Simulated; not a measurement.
An input for a plane-wave PAW code:

```yaml
crystal:
  lattice:
    - [-2.0266055913, 2.0266055913, 5.4543641487]
    - [2.0266055913, -2.0266055913, 5.4543641487]
    - [2.0266055913, 2.0266055913, -5.4543641487]
  atoms:
    - { symbol: Pa, position: [0.0, 0.0, 0.0], spin: 1.17 }
    - { symbol: Sn, position: [0.3178015249, 0.3178015249, 0.0] }
    - { symbol: Sn, position: [0.6821984751, 0.6821984751, 0.0] }
basis:
  ecutwfc: 420
  ecutrho_ratio: 4
kpoints:
  mp_grid: { grid: [10, 10, 10] }
hamiltonian:
  xc: pbe
  hubbard:
    sites:
      - { species: Pa, l: f, u_eff: 3.0, starting_ns: start.occupation_matrices }
    ns_hold: { iters: 6 }
scf:
  occupations: { method: gaussian, width: 0.05 }
  lower_state_search: "off"
output:
  forces: true
  stress: true
  eigenvalues: true
  populations: true
magnetization:
  spin_polarized: true
relax:
  f_tol: 0.01
  max_steps: 40
  cell: { stress_tol: 0.1, fix: [volume] }
```

The file start.occupation_matrices holds the open shells' occupation matrices from the run at the neighbouring geometry.

The structure was built from a prototype; whether the compound forms in it isn't claimed.

Predict the main results.

Energy lowered by 0.1 meV/atom, pressure -5.6 GPa, gap on the mesh zero (metallic), site spin moments Pa 1.08 μB (PBE+U, scalar-relativistic).

Output, machine lines left out:

```
Sn: projections on atomic orbitals take those of the free atom [Kr] 4d10 5s2 5p2, of charge +0.00 (hamiltonian.pseudopotentials.projection_atoms); the dataset's partial waves leave at most 5.0e-6 of an orbital's norm unspanned inside its sphere
hamiltonian.hubbard.sites[].starting_ns: atoms 0 take their starting occupation matrices from start.occupation_matrices, whose run converged
band count auto-derived: 30, from the close of a first SCF at 26 (N_el = 41.0; filled up to band 21; 26 by the electrons, moments and atoms)
Pseudopotentials: kind: paw
Pseudopotential: Pa, paw, valence charge 13, recommended cutoff 420 eV (normal), Pa.paw
Pseudopotential: Sn, paw, valence charge 14, recommended cutoff 420 eV (normal), Sn.paw
Crystal: 3 atoms, lattice volume = 89.607 Å³
Basis set: ecut = 420 eV, 1767 PW (Γ), FFT grids on a1+a3, a2+a3, a3, exchange–correlation on 60×60×90 points (8 copies of the dense FFT grid, shifted against one another)
Bands: 26, of which v1, the nominal top of the filled ones, is band 21 counted from 1 (20 counted from 0)
Symmetry: 16 space group operations
Space group: I4/mmm (ITA 139), of the structure as read, at distance tolerance 4.5e-5 Å
Magnetic group: BNS 139.531 (UNI 1191), of the structure as read, at distance tolerance 4.5e-5 Å
k-points: 102 of 1000
Initial density: superposition of atomic densities (chi_scale 0.1, normalization cell)
Starting moments: Σ|m| = 1.17 μB on 1 of 3 sites
Initial wavefunctions: pseudopotential atomic-orbital guess
Functional: x = pbe(κ = 0.804, μ = 0.21951), c = pbe(β = 0.06672)
iter 1 solved again at ethr=2.24e-3 eV; its pass at ethr=3.10e-3 eV (dr2=9.17e-1 eV) is discarded
```

```
SCF iter   1: F=—  HF=-25695.049028 eV  |F-HF|=—  |Δ(HF+E_count)|=         —  Δρ=2.21e-2 (↑1.98e-2 ↓2.21e-2)  dr2=9.18e-1  dr2_m=1.71e-1  M=1.254 μB ∫|m|=1.270 μB  β_m=1.00  ethr=2.24e-3  ⟨swp⟩=1.0  Hψ=30384  notcnv=0
SCF iter   2: F=—  HF=-25695.041817 eV  |F-HF|=—  |Δ(HF+E_count)|=   7.21e-3  Δρ=1.14e-2 (↑1.14e-2 ↓1.09e-2)  dr2=4.16e-1  dr2_m=5.26e-3  M=1.260 μB ∫|m|=1.299 μB  β_m=1.00  ethr=2.24e-3  ⟨swp⟩=2.7  Hψ=7630  notcnv=0  defer=29
SCF iter   3: F=—  HF=-25694.982619 eV  |F-HF|=—  |Δ(HF+E_count)|=   5.92e-2  Δρ=3.87e-3 (↑3.87e-3 ↓3.05e-3)  dr2=2.19e-2  dr2_m=2.53e-3  M=1.277 μB ∫|m|=1.325 μB  β_m=1.00  ethr=1.01e-3  ⟨swp⟩=4.0  Hψ=11157  notcnv=0  defer=144
SCF iter   4: F=—  HF=-25695.013864 eV  |F-HF|=—  |Δ(HF+E_count)|=   3.12e-2  Δρ=1.84e-3 (↑1.84e-3 ↓1.16e-3)  dr2=8.16e-3  dr2_m=2.01e-4  M=1.274 μB ∫|m|=1.326 μB  β_m=1.00  ethr=5.34e-5  ⟨swp⟩=3.0  Hψ=11177  notcnv=0  defer=204
SCF iter   5: F=—  HF=-25695.032373 eV  |F-HF|=—  |Δ(HF+E_count)|=   1.85e-2  Δρ=5.88e-4 (↑5.88e-4 ↓5.30e-4)  dr2=7.33e-4  dr2_m=6.57e-6  M=1.268 μB ∫|m|=1.321 μB  β_m=0.30  ethr=1.99e-5  ⟨swp⟩=2.2  Hψ=10549  notcnv=0  defer=209
Mixer restart at iter 5: flushing history
spin-set hold released at iteration 5 (site moments contracting): the magnetisation degrees of freedom join the quasi-Newton model from the next iteration; the mixer history was flushed
SCF iter   6: F=—  HF=-25695.042002 eV  |F-HF|=—  |Δ(HF+E_count)|=   9.63e-3  Δρ=4.37e-4 (↑4.37e-4 ↓3.59e-4)  dr2=3.57e-4  dr2_m=9.46e-6  M=1.269 μB ∫|m|=1.322 μB  β_m=0.65  ethr=1.79e-6  ⟨swp⟩=2.5  Hψ=9272  notcnv=0  defer=210
SCF iter   7: F=—  HF=-25695.051797 eV  |F-HF|=—  |Δ(HF+E_count)|=   9.80e-3  Δρ=7.62e-5 (↑7.62e-5 ↓5.97e-5)  dr2=9.32e-6  dr2_m=1.67e-6  M=1.269 μB ∫|m|=1.322 μB  β_m=0.65  ethr=8.70e-7  ⟨swp⟩=2.2  Hψ=10177  notcnv=0  defer=213
Mixer restart at iter 7: flushing history
...
SCF 1, on 26 bands, converged in 11 iterations: F = -25695.051835 eV; the run's SCF on all bands comes behind
SCF 2 converged in 2 iterations: F = -25695.051835 eV  dr2 = 5.40e-9
SCF 3 converged in 9 iterations: F = -25695.052031 eV  dr2 = 9.90e-9
...
SCF iter   8: F=—  HF=-25695.052030 eV  |F-HF|=—  |Δ(HF+E_count)|=         —  Δρ=7.43e-9 (↑7.43e-9 ↓6.32e-9)  dr2=4.79e-14  dr2_m=3.33e-14  M=1.268 μB ∫|m|=1.322 μB  β_m=0.93  ethr=1.00e-12  ⟨swp⟩=1.0  Hψ=6120  notcnv=0
SCF iter   9: F=—  HF=-25695.052030 eV  |F-HF|=—  |Δ(HF+E_count)|=   3.15e-8  Δρ=9.08e-7 (↑9.08e-7 ↓6.07e-8)  dr2=1.01e-9  dr2_m=1.52e-10  M=1.268 μB ∫|m|=1.322 μB  β_m=0.97  ethr=1.00e-12  ⟨swp⟩=3.6  Hψ=12391  notcnv=0
SCF iter  10: F=-25695.052030 eV  HF=-25695.052030 eV  |F-HF|=1.46e-11  |Δ(HF+E_count)|=   1.90e-9  Δρ=1.29e-7 (↑1.29e-7 ↓9.99e-8)  dr2=4.81e-11  dr2_m=5.29e-12  M=1.268 μB ∫|m|=1.322 μB  ethr=1.00e-12  ⟨swp⟩=3.0  Hψ=23052  notcnv=0
SCF 4 converged in 10 iterations: F = -25695.052030 eV  dr2 = 4.81e-11
```

```
SCF converged after 10 iterations
Magnetization: 1.2682 μB (21.1341 up, 19.8659 down)
Absolute magnetization: 1.3085 μB (∫|ρ↑−ρ↓|, with the PAW one-centre terms)
Per-site moments (μB) at R_I (Å): [(1.07574, 1.42610), (0.00935, 1.33042), (0.00935, 1.33042)]
Free energy (F): -25695.052030 eV
E sigma→0 (E₀):  -25695.050461 eV
Entropy (-TS):   -0.003138 eV (-1.046 meV/atom)
Fermi energy:    11.925252 eV
--- Specified on-site occupations, and those of the state reported ---
  electrons in the specified blocks: 1.2877 specified, 1.2823 found
  site 0 (l=f) ↑: largest change of an orbital's occupation 0.0039; electrons 1.1408 specified, 1.1417 found; spectral distance 0.0041
  site 0 (l=f) ↓: largest change of an orbital's occupation 0.0014; electrons 0.1470 specified, 0.1406 found; spectral distance 0.0025
--- Forces (eV/Å), atoms counted from 1 ---
  atom   1  Pa     0.00000000     0.00000000     0.00000000
  atom   2  Sn     0.00000000     0.00000000     0.00138063
  atom   3  Sn     0.00000000     0.00000000    -0.00138063
--- Stress (GPa, compression-positive) ---
       -5.614195       0.000000       0.000000
        0.000000      -5.614195       0.000000
        0.000000       0.000000      -5.649096
  P = ⅓ Tr σ = -5.6258 GPa (-56.258 kbar)
--- Relaxed structure (2 steps of the walk, 2 accepted, 1 SCFs on fresh bases) ---
  F+E_penalty+E_count = -25695.05202982 eV   max|allowed force component| = 1.381e-3 eV/Å   (the final SCF, on the basis selected at the relaxed cell)
  cell:  # Å, volume = 89.6071 Å³
    - [-2.02896, 2.02896, 5.44171]
    - [2.02896, -2.02896, 5.44171]
    - [2.02896, 2.02896, -5.44171]
  atoms:
    - { symbol: Pa, position: [0.00000, 0.00000, 0.00000] }
    - { symbol: Sn, position: [0.31766, 0.31766, 0.00000] }
    - { symbol: Sn, position: [0.68234, 0.68234, 0.00000] }
--- Löwdin populations: 3 sites ---
  site symbol       q [e]    m [muB]
     0     Pa     13.1479     1.2469
     1     Sn     13.8881     0.0073
     2     Sn     13.8881     0.0073
```

With a Hubbard U or exact exchange the result depends on the state in which the open shell ends, and a lower one can't be excluded. Scalar-relativistic only: spin–orbit splittings of the heavy atoms' levels are missing. Site moments are of spin, integrated over atomic spheres. A U this large suits insulating oxides and halides; in metallic or weakly ionic compounds it tends to overlocalise the f shell and to swell the cell, often by several per cent. Moments, order and f weight that it makes in a metal aren't predictions. The moments were started parallel, and the real magnetic order may be another.

Of two timed runs behind this (inputs of 3 atoms), the shorter took 80 s of wall time and the longer 96 s, on 2 threads (processor not recorded). For example: PBE+U fixed-volume relaxation, 96 s. The program was a development build.
